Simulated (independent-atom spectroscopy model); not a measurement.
Calculated for a thin film: kinematic factor at the mean atomic weight, Rutherford cross section in the laboratory frame with L'Ecuyer screening, area = atoms × cross section. Energy loss, isotope splitting and nuclear resonances are left out, resolution is ideal, and atoms about as light as the ion give no peak. Conditions: 0.2 MeV ¹H ions, scattering angle 170°.

**Question.** Which composition gives this spectrum?

```tsv
energy (keV)	relative intensity
162.0	10.8
195.8	100.0
```

In this model the signal per atom, relative to the largest, is 0.0155 for the peak at 162.0, 1.00 for the peak at 195.8.

A. Re₂F₅
B. Re₂F₇
C. Re₃F₇
D. ReF₇

**Answer.** D. Assignments: 162.0 F, 195.8 Re. Intensity over signal per atom gives F 10.8/0.0155 ≈ 700, Re 100.0/1.00 ≈ 100, in the ratio 7 : 1.
